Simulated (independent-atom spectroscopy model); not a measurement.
Angle-resolved photoemission from 4.1 nm W on SrTiO₃

Model calculation of the angle-resolved photoelectron peak ratio of a uniform film on a substrate, with effective attenuation lengths from TPP-2M inelastic mean free paths (nominal band gaps) corrected for elastic scattering by the single-scattering albedo, Dirac-Hartree-Slater cross sections, magic-angle geometry in the dipole approximation. Angles are from the surface normal. Film W (18.94 g/cm³) on SrTiO₃ (5.12 g/cm³), photon energy 1486.7 eV, peaks W 4d5/2 (film) and O 1s (substrate).

Attenuation lengths: 1.28 nm for the film peak in the film, 1.05 nm for the substrate peak in the film and 1.58 nm in the substrate.

The ratio is R = R∞·[1 − exp(−d/(L_f cos θ))]/exp(−d/(L_s cos θ)), with L_f and L_s the first two lengths and R∞ = 3.294 the ratio of the bulk signals, which holds the third.

```
emission angle (°)  film/substrate ratio
                 0                   159
                10                   169
                20                   206
                30                   297
```
